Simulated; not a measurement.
ZnInNO in space group P3m1 (No. 156; In on 1b, Zn on 1c, O on 1b, N on 1c) under volume change, plane-wave PAW r²SCAN, shape and atoms relaxed at each volume.

| V (Å³/atom) | E − E(relaxed) (meV/atom) | P (GPa) | gap on the k-mesh (eV) |
|---|---|---|---|
| 12.653 | (withheld) | (withheld) | (withheld) |
| 13.071 | 23.8 | 9.64 | 0.37 |
| 13.488 | 5.6 | 4.45 | 0.32 |
| 13.905 | 0.0 | 0.00 | 0.28 |
| 14.322 | 5.1 | -3.80 | 0.23 |
| 14.739 | 19.3 | -7.05 | 0.19 |
| 15.156 | (withheld) | (withheld) | (withheld) |

Task: Fill in the missing entries.

Result: 
- 15.156, E − E(relaxed) (meV/atom): 41.4
- 15.156, P (GPa): -9.81
- 15.156, gap on the k-mesh (eV): 0.14
- 12.653, E − E(relaxed) (meV/atom): 56.6
- 12.653, P (GPa): 15.67
- 12.653, gap on the k-mesh (eV): 0.43

Task: What does a third-order Birch–Murnaghan fit give for V₀, B₀ and B′?

Result: V₀ = 13.91 Å³/atom, B₀ = 136 GPa, B′ = 4.2.

The start of the workflow was typed in or built on a structure type; neither database checked (COD, Materials Project) lists it. Its standing as an ambient phase is unchecked. The cell was relaxed with r²SCAN under the symmetry of its start; its stability against distortions is not shown here. Spin–orbit coupling is left out wherever it is not named.

Potentials: the earlier of the program's two PAW sets. The files were generated under PBE; for other functionals the program regenerates the frozen cores, and for LDA and PBEsol the local potential too.
